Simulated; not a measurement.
The cell whose phonons are given is a generated cell of Mo: the first start was made by placing the elements on the sites of a structure type, and the end was not matched to a known phase here, so it may be hypothetical. Known forms of Mo include space group No. 229.

Phonons of a relaxed structure of Mo by density-functional perturbation theory (low response-accuracy setting, no LO–TO term) at Γ and zone-boundary points with q components 0 or ½ of the primitive reciprocal vectors. Computed with PBEsol (plane waves to 420 eV, PAW, scalar-relativistic). Γ-centred k-mesh 20×20×6, Fermi–Dirac smearing 0.05 eV. The values are rounded to 5 cm⁻¹; in metals and narrow-gap cells they move by 10 % and more with mesh and smearing.

```xyz
4
Lattice="2.7451 0.0000 0.0000 -1.3725 2.3773 0.0000 0.0000 0.0000 9.5476" Properties=species:S:1:pos:R:3 pbc="T T T"
Mo     0.0000     0.0000     0.0000
Mo     0.0000     0.0000     4.7738
Mo     0.0000     1.5849     2.3869
Mo     1.3725     0.7924     7.1607
```

Space group P6₃/mmc (No. 194), AFLOW prototype A_hP4_194_ac (A3', as in La).

Task: Are there soft modes? Where, and how strong?

Result: It is dynamically unstable: imaginary modes at Γ (65i cm⁻¹), M (½, 0, 0) (65i cm⁻¹), A (0, 0, ½) (40i cm⁻¹) and, weakly, L (½, 0, ½) (10i cm⁻¹).

Task: Give the phonon wavenumbers.

Result: 
| q | wavenumbers (cm⁻¹; i marks imaginary) |
|---|---|
| Γ | 65i (×2), 45i (×2), 0 (×3), 20 (×2), 165, 185, 270 |
| M (½, 0, 0) | 65i, 55 (×2), 60, 65, 120, 135, 155, 240 (×2), 260, 265 |
| A (0, 0, ½) | 40i (×4), 15i (×4), 95 (×2), 245 (×2) |
| L (½, 0, ½) | 10i (×2), 50 (×2), 90 (×2), 150 (×2), 240 (×2), 255 (×2) |

No spin polarisation in the result.
